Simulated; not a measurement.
Consider the following.

Starting cell, Ba₂TaBiO₆ (space group Fm-3m):

```
Ba2TaBiO6
1.0
    0.00000     4.24834     4.24834
    4.24834     0.00000     4.24834
    4.24834     4.24834     0.00000
Ba Ta Bi O
2 1 1 6
Direct
  0.25000   0.25000   0.25000
  0.75000   0.75000   0.75000
  0.50000   0.50000   0.50000
  0.00000   0.00000   0.00000
  0.26862   0.73138   0.73138
  0.73138   0.26862   0.26862
  0.73138   0.26862   0.73138
  0.26862   0.73138   0.26862
  0.73138   0.73138   0.26862
  0.26862   0.26862   0.73138
```

The atoms are displaced by Q × the pattern below (from a DFPT mode at Γ, largest move 1; Q in Å), at fixed cell. It is one choice among 3 degenerate patterns.

```csv
atom,x,y,z
O5,0.000,0.000,-1.000
O6,0.000,0.000,-1.000
O7,0.000,0.000,1.000
O8,0.000,0.000,1.000
```

Atoms not listed stay in place.

All values below come from LDA (plane waves to 420 eV, PAW, scalar-relativistic). k mesh 7×7×7 (Γ-centred), Fermi-Dirac smearing 0.05 eV. The energy includes the smearing's −TS. Ba2TaBiO6 is run without spin polarisation. Ba2TaBiO6 was relaxed with its symmetry unable to fall, and the undisplaced structure is a saddle, not a minimum: other modes at Γ are imaginary (152i and 32i cm⁻¹, each threefold). Spin-orbit coupling is left out, though Bi and Ta are heavy. This structure of Ba2TaBiO6 comes from the Materials Project and wasn't matched to a measured cell, so whether it has been observed is unchecked. The zero of ΔE is the undisplaced structure.

The scan covers Q from -0.100 to 0.100 Å in 13 points.

Question: Which space group does the distorted structure have?

Answer: I-42m (No. 121), lowered from Fm-3m.

Question: Is the energy the same for equal positive and negative displacements?

Answer: Even: the same for both signs.

Question: What is the energy change at Q = 0.100 Å?

Answer: 11.0 meV/cell.

(For displaced atoms, the force is minus the slope of the energy, and its curvature is a force constant, which sets phonon frequencies.)
